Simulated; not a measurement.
# ZrPb: course of a relaxation

The calculation used an electronic-structure code, DFT PBEsol, scalar-relativistic, plane waves, PAW. Run with 420 eV cutoff, 12×12×12 k-mesh, Gaussian smearing of 0.10 eV, no spin polarisation.

What was changed in TiC: C → Pb, Ti → Zr on all its sites, cell and atoms relaxed.

Spin–orbit coupling is left out, which can shift energies with elements as heavy as these.

Command:

```bash
dft run input.yaml --threads 1 --pin off --max-ram 2560MiB --backend cpu --events-out ev --progress --plain --runs-dir out
```

Input:

```yaml
crystal:
  lattice:
    - [0.0, 2.9289622867, 2.9289622867]
    - [2.9289622867, 0.0, 2.9289622867]
    - [2.9289622867, 2.9289622867, 0.0]
  atoms:
    - { symbol: Zr, position: [0.0, 0.0, 0.0] }
    - { symbol: Pb, position: [0.5, 0.5, 0.5] }
basis:
  ecutwfc: 420
kpoints:
  mp_grid: { grid: [12, 12, 12] }
hamiltonian:
  xc: pbesol
scf:
  occupations: { method: gaussian, width: 0.1 }
output:
  forces: true
  stress: true
  eigenvalues: true
relax:
  adjacent_minimum: "off"
  f_tol: 0.01
  max_steps: 60
  cell: { stress_tol: 0.1 }
```

F is the free energy. Steps run on the plane waves of an earlier cell, but the last one, and at times one on the way, on a freshly chosen basis, so a repeated geometry can differ a little in energy.

Steps:

```csv
step,F − F(1) (eV),largest force component (eV/Å),V (Å³/atom),P (GPa)
1,0.0000,0.000,25.127,0.50
2,0.0006,0.000,25.471,-0.71
3,-0.0004,0.000,25.268,-0.01
4,-0.0004,0.000,25.268,-0.01
```

Relaxed structure:

```yaml
crystal:
  lattice:
    - [0.00000, 2.93442, 2.93442]
    - [2.93442, 0.00000, 2.93442]
    - [2.93442, 2.93442, 0.00000]
  atoms:
    - { symbol: Zr, position: [0.00000, 0.00000, 0.00000] }
    - { symbol: Pb, position: [0.50000, 0.50000, 0.50000] }
```

It takes space group Fm-3m (No. 225, cubic). Conventional cell: a = 5.869 Å, b = 5.869 Å, c = 5.869 Å, α = 90.00°, β = 90.00°, γ = 90.00°. Around Zr (site symmetry m-3m) lie 6 Pb at 2.93 Å. Around Pb (site symmetry m-3m) lie 6 Zr at 2.93 Å.

The run converged. Time: 7.8 s on 1 thread of Intel(R) Xeon(R) 6975P-C (Granite Rapids) (shared host), peak memory 0.43 GiB.